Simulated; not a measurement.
An input:

Input:
```yaml
crystal:
  lattice:
    - [3.2711274498, 0.0, 0.0]
    - [0.0, 3.2711274498, 0.0]
    - [0.0, 0.0, 3.2711274498]
  atoms:
    - { symbol: Zr, position: [0.5, 0.5, 0.5] }
    - { symbol: Os, position: [0.0, 0.0, 0.0] }
kpoints:
  mp_grid: { grid: [13, 13, 13] }
hamiltonian:
  xc: r2scan
  pseudopotentials: { kind: paw }
scf:
  occupations: { method: gaussian, width: 0.1 }
relax:
  f_tol: 0.01
  max_steps: 60
  cell: { stress_tol: 0.015 }
output: { eigenvalues: true }
```

Question: How many symmetry operations and irreducible k-points will the run report?

Answer: 48 operations, 84 of 2197 k-points.

Question: With a cutoff of 500 eV, how many plane waves at Γ?

Answer: 895.

It took roughly 25 core-seconds on shared server cores.

Space group Pm-3m (CsCl type). The first step of the workflow began from a Materials Project structure, measured or hypothetical; the Crystallography Open Database files this formula in space group No. 221, but the cells were not matched. Whether it is the stable phase at ambient conditions was not checked. The r²SCAN relaxation kept the symmetry of its start; its stability against distortions is not shown here. The run is not spin-polarised. Scalar-relativistic: spin–orbit coupling is off unless named, which matters more the heavier the elements.

Potentials: the later of the program's two PAW sets.

The program is a plane-wave DFT code.
